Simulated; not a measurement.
# Calculated quadrupolar parameters for CdGeAs2

The cell is a computed structure from the Materials Project (it need not be an observed phase), taken as it stands.

Space group I-42d (No. 122); a = 5.9777, c = 11.3286 Å.

```csv
site,Wyckoff,site symmetry,x,y,z
Cd,4b,-4..,0.5000,0.0000,0.2500
Ge,4a,-4..,0.0000,0.0000,0.0000
As,8d,.2.,0.2212,0.7500,0.1250
```

One atom of each set is listed; the run and its k-mesh use a cell of 8 atoms with edges of 7.07, 7.07, 7.07 Å.

Computed with an electronic-structure code: DFT, PBE, plane waves and PAW, scalar-relativistic, 420 eV cutoff, Γ-centred 7×7×7 k-points, Fermi–Dirac smearing 0.02 eV.

C_Q = eQV_zz/h, which is 24.18 MHz for Q = 1 b and V_zz = 10²¹ V/m²; η = (V_xx − V_yy)/V_zz.

⁷³Ge: I = 9/2, Q = -196.0 mb; 75As: I = 3/2, Q = 311.0 mb. Nuclear quadrupole moments: year-2017 set (Pyykkö).

```tsv
site	atoms	first shell	V_xx, V_yy, V_zz (10²¹ V/m²)	η	C_Q (MHz)
Cd	2	4 As at 2.65 Å	-2.05, -2.05, 4.10	0.00	–
Ge	2	4 As at 2.45 Å	-0.15, -0.15, 0.30	0.00	-1.41
As	4	2 Ge at 2.45 Å, 2 Cd at 2.65 Å	2.03, 13.77, -15.80	0.74	-119
```

An axis of threefold or higher order runs through Cd and Ge, so V_zz lies along it and η is zero.

Cd has no stable isotope with a ground-state quadrupole moment in the table, so no C_Q is given.

Without spin–orbit coupling (the program notes it for Cd) the gradients can shift by some per cent, and by up to a factor of two, as the program warns. With a gap of 0.15 eV under a smearing of 0.02 eV the band edges are partly filled, so small gradients can hang on the smearing and the k-mesh.

Hardware: 1 thread of Arm Neoverse V2 (aarch64; 8 cores open to the job, memory cap 3.0 GiB, no GPU), a shared host with a load of 0.6 a core. Wall time 75 s, CPU time 75 s, peak memory 0.74 GiB.
